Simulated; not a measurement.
An input:

Input:
```yaml
crystal:
  lattice:
    - [7.5439838233, 1.8475457239, 0.0]
    - [-7.5439838233, 1.8475457239, 0.0]
    - [-3.5901904609, 0.0, 8.943278952]
  atoms:
    - { symbol: Nb, position: [0.0, 0.0, 0.0] }
    - { symbol: Nb, position: [0.6382969685, 0.3617030315, 0.2893442936] }
    - { symbol: Nb, position: [0.3617030315, 0.6382969685, 0.7106557064] }
    - { symbol: Te, position: [0.646233592, 0.353766408, 0.016486449] }
    - { symbol: Te, position: [0.353766408, 0.646233592, 0.983513551] }
    - { symbol: Te, position: [0.293756191, 0.706243809, 0.3834671769] }
    - { symbol: Te, position: [0.706243809, 0.293756191, 0.6165328231] }
    - { symbol: Te, position: [0.9933882168, 0.0066117832, 0.6967318901] }
    - { symbol: Te, position: [0.0066117832, 0.9933882168, 0.3032681099] }
kpoints:
  mp_grid: { grid: [11, 11, 5] }
  band_path:
    path:
      - [[0.0, 0.0, 0.0], [0.2674108018, 0.2674108018, 0.0]]  # Γ-C
      - [[-0.2674108018, 0.7325891982, 0.0], [-0.5, 0.5, 0.0], [0.0, 0.0, 0.0], [-0.5, 0.5, 0.5], [-0.2572557164, 0.7427442836, 0.5]]  # C_2-Y_2-Γ-M_2-D
      - [[0.2572557164, 0.2572557164, 0.5], [0.0, 0.0, 0.5], [0.0, 0.0, 0.0]]  # D_2-A-Γ
      - [[0.0, 0.5, 0.5], [0.0, 0.0, 0.0], [0.0, 0.5, 0.0]]  # L_2-Γ-V_2
    npoints: 12
hamiltonian:
  xc: r2scan
  pseudopotentials: { kind: paw }
scf:
  n_extra_bands: 18
  convergence: { dr2_threshold: 0.0000000001 }
  occupations: { method: gaussian, width: 0.05 }
checkpoint: { write: metal.run }
output:
  forces: true
  stress: true
  eigenvalues: true
  cutoff_correction: 700 eV
  dos:
    e_range: [-15.0, 12.0]
    de: 0.05
    nscf_kmesh: { grid: [17, 17, 7] }
    projected: { site_lists: { cell: [Nb, Te] } }
```

How many symmetry operations and irreducible k-points will the run report?

4 operations, 168 of 605 k-points.

With a cutoff of 500 eV, how many plane waves at Γ?

6351.

It took about 19 core-minutes (a rough figure) on shared server cores.

Space group C2/m. The first step of the workflow began from a Materials Project structure, measured or hypothetical; the Crystallography Open Database files this formula in space group No. 12, but the cells were not matched. Its standing as an ambient phase is unchecked. Symmetry was held in the r²SCAN relaxation; whether a distortion lowers the energy is not shown. The run is not spin-polarised. A crystal of weakly bound layers computed without a dispersion correction: the cell and the soft elastic constants depend strongly on that. With an odd number of electrons in the cell and no spin polarisation, the count alone makes it a metal. Scalar-relativistic: spin–orbit coupling is off unless named, which matters more the heavier the elements.

Potentials: the later of the program's two PAW sets.

The program is a plane-wave DFT code.
